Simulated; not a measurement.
The end point of a relaxation of Ti. Computed with r2SCAN (plane waves to 500 eV, PAW, scalar-relativistic).

```xyz
2
Lattice="2.9363 0.0000 0.0000 -1.4681 2.5429 0.0000 0.0000 0.0000 4.6372" Properties=species:S:1:pos:R:3 pbc="T T T"
Ti     1.4681     0.8476     3.4779
Ti     0.0000     1.6953     1.1593
```

**Question.** Determine the symmetry and give the standard cell with its independent sites.

**Answer.** Space group P6₃/mmc (No. 194); a = b = 2.9363 Å, c = 4.6372 Å, α = β = 90.00°, γ = 120.00°

```csv
atom,site,symmetry,x,y,z
Ti,2c,-6m2,0.3333,0.6667,0.2500
```

This is the hcp (Mg type).

**Question.** Give the shortest distances between elements (the closest pairs, up to four, under 3.6 Å).

**Answer.** Ti–Ti 2.87 Å.

* **Volume per atom**: 17.31 Å³
* **Band gap**: zero (metallic)
* **Density of states at the Fermi level**: about 0.85 states/eV/atom (0.05 eV Fermi–Dirac broadening, 18×18×10 k-mesh)

The run was done without spin polarisation, so magnetic order was not tested.

The disturbed start had only inversion symmetry (P-1); the higher symmetry came out of the relaxation.

It was reached from a disturbed copy of a I4/mmm (No. 139) cell (AFLOW prototype A_tI2_139_a (A_a)), against which it lies -0.12 eV/atom.
